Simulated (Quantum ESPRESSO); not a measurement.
Rb2S (changed cell): field gradients at the nuclei

```xyz
3
Lattice="0.0000 3.8498 3.9664 3.8498 0.0000 3.9664 3.8498 3.8498 0.0000" Properties=species:S:1:pos:R:3 pbc="T T T"
Rb     5.7747     5.7747     5.9496
Rb     1.9249     1.9249     1.9832
S      0.0000     0.0000     0.0000
```
The cell was made here from a computed Materials Project entry: strained by +2 % along the cube axis and by -1 % across it, atoms relaxed (PBE without dispersion, pw.x of a modified build of Quantum ESPRESSO, symmetry kept). The parent is Rb2S in Fm-3m; whether this form has been observed was not checked. Stability against distortions was not tested.

Computed: field gradients by the PAW reconstruction of the field gradient on a scalar-relativistic PBE ground state (Quantum ESPRESSO, JTH datasets), 20 Ha, k-mesh 5×5×5 through Γ.

```tsv
site	site symmetry	Vzz (a.u.)	η_Q	∣C_Q∣ (MHz)
Rb (atoms 1, 2)	-4m2	-0.094	0.00	6.10 (⁸⁵Rb)
S (atom 3)	4/mmm	under 0.02	–	under 0.32 (³³S)
```

Quadrupole moments taken as inputs (sizes, barn, from the tables of PySCF and pymatgen): ⁸⁵Rb 0.276, ³³S 0.0678.

Principal values are ordered |Vxx| ≤ |Vyy| ≤ |Vzz|, η = (Vxx − Vyy)/Vzz, and C_Q = eQVzz/h is given by its size. Cores are frozen. Rb had no test against all-electron runs.
